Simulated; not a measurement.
TaN4Si2:
```yaml
crystal:
  lattice:
    - [2.96705, 0.00000, 0.00000]
    - [-1.48353, 2.56954, 0.00000]
    - [0.00000, 0.00000, 40.00000]
  atoms:
    - { symbol: N, position: [0.33333, 0.66667, 0.41251] }
    - { symbol: Si, position: [0.66667, 0.33333, 0.42476] }
    - { symbol: N, position: [0.66667, 0.33333, 0.46853] }
    - { symbol: Ta, position: [0.00000, 0.00000, 0.50000] }
    - { symbol: N, position: [0.66667, 0.33333, 0.53147] }
    - { symbol: Si, position: [0.66667, 0.33333, 0.57524] }
    - { symbol: N, position: [0.33333, 0.66667, 0.58749] }
```
Free-standing layer in the xy plane with vacuum along z and no interaction between images.

Relaxed with PBE.

Q: All from DFT-PBE with PAW potentials, unless another level is named. Give the electronic character.

A: metallic.

Q: What about the work function?

A: 5.55 eV.

Q: Predict the gap with spin–orbit coupling.

A: none.

Space group P-6m2 (MA2Z4 (prismatic core, outer Z over the empty site)-type). The layer was typed in or built on a layer type; whether it exists free-standing was not checked. Symmetry was held in the PBE relaxation; whether a distortion lowers the energy is not shown. The workflow began spin-polarised and lost its moments. The cell computed holds one magnetic atom, so no antiferromagnetic order was within reach. Spin–orbit coupling is left out wherever it is not named.

Potentials: the later of the program's two PAW sets.
